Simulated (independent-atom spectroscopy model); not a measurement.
**La₃Nd₃Al₂₂: electron backscattering and penetration**

Material: La₃Nd₃Al₂₂, density 4.17 g/cm³ (from a DFT-relaxed cell). Monte Carlo simulation with 6000 electron tracks, free-atom Dirac elastic cross sections and the Joy-Luo stopping power; no straggling, secondaries or channelling.

Beam tilt 0° from the normal.

```tsv
beam (keV)	backscatter coefficient	mean exit energy / beam energy	depth holding 99 % of tracks (nm)	median deposition depth (nm)	radius holding 90 % of exits (nm)
5	0.31	0.70	250	77	120
7	0.31	0.70	420	130	210
30	0.33	0.71	4400	1400	2400
```

Run: 1.4 s of CPU time on 1 thread of Intel(R) Xeon(R) Processor @ 2.60GHz (shared host), peak memory 0.87 GiB.
